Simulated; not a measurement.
How far is this Sn₂O₃ from the hull?

The calculation used an electronic-structure code, DFT PBE, scalar-relativistic, plane waves, PAW. All cells share a 420 eV cutoff and Γ-centred k meshes spaced at most about 0.3 Å⁻¹ (about 0.25 or finer for metals, 2π included). No spin polarisation.

Energies over the elements count from the elements' standard structures at the same level (O₂ as a molecule), with no fitted energy shifts. The references include grey tin.

All energies are static (0 K, no zero-point motion). No dispersion correction is applied, so the spacing and binding between layers, chains or molecules are poorly described (SnO P4/nmm).

The competitors are the elements and 5 reference phases of this chemical system (from databases or known types: Sn2O, Sn3O, Sn3O4, SnO, SnO2), relaxed at the same level; other known phases may be missing.

The candidate was reached from: random cell.

```
Sn O
1.0
     8.47197    0.00000    0.00000
     0.00000    8.47197    0.00000
     0.00000    0.00000    3.66927
Sn O
4 6
Direct
  0.32521 0.00000 0.50000
  0.67478 0.00000 0.50000
  0.00000 0.32521 0.50000
  0.00000 0.67478 0.50000
  0.80553 0.80553 0.50000
  0.19447 0.19447 0.50000
  0.19447 0.80553 0.50000
  0.80553 0.19447 0.50000
  0.00000 0.50000 0.00000
  0.50000 0.00000 0.00000
```

The lowest competing mixture at this composition:

```csv
phase,space group,source,share of atoms,ΔE_f (eV/atom)
SnO2,P4_2/mnm (No. 136),Materials Project,0.6000,-1.612
SnO,P4/nmm (No. 129),COD,0.4000,-1.261
```

Task: What are the hull's energy here, the candidate's formation energy and its margin?

Result: The hull lies at -1.472 eV/atom, the weighted sum of the last column. The candidate has -0.912 eV/atom, which is 0.56 eV/atom above it. The candidate matches no cell in the subsets of the Crystallography Open Database and the Materials Project at hand. A phase this far over the hull is unlikely to be made.
